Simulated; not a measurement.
The relaxed structure here is a generated cell of TiC: the first start was made by placing the elements on the sites of a structure type, and the end was not matched to a known phase here, so it may be hypothetical. Known forms of TiC include space group No. 225.

One stationary structure of TiC. Computed with PBE (plane waves to 420 eV, PAW, scalar-relativistic).

```
CELL_PARAMETERS angstrom
      3.04132     0.00000     0.00000
     -1.52066     2.63386     0.00000
      0.00000     0.00000     5.38111
ATOMIC_POSITIONS crystal
  C  0.33333 0.66667 0.25000
  C  0.66667 0.33333 0.75000
  Ti 0.00000 0.00000 0.00000
  Ti 0.00000 0.00000 0.50000
```

Question: Determine the symmetry and give the standard cell with its independent sites.

Answer: Space group P6₃/mmc (No. 194); a = b = 3.0413 Å, c = 5.3811 Å, α = β = 90.00°, γ = 120.00°

```
atom  site  symmetry       x       y       z
----  ----  --------  ------  ------  ------
C       2c      -6m2  0.3333  0.6667  0.2500
Ti      2a      -3m.  0.0000  0.0000  0.0000
```

This is the NiAs type.

Question: Give the shortest distances between elements (the closest pairs, up to four, under 3.6 Å).

Answer: C–Ti 2.21 Å; Ti–Ti 2.69 Å; C–C 3.04 Å.

| Property | Value |
|---|---|
| Volume per atom | 10.78 Å³ |
| Band gap | zero (metallic) |
| Density of states at the Fermi level | about 0.25 states/eV/atom (0.05 eV Fermi–Dirac broadening, 18×18×9 k-mesh) |

No spin polarisation in the result.

The run could not lose the symmetry of its start, so the end can be a saddle point.

It was reached from a disturbed copy of a Pmma (No. 51) cell, against which it lies -0.36 eV/atom.
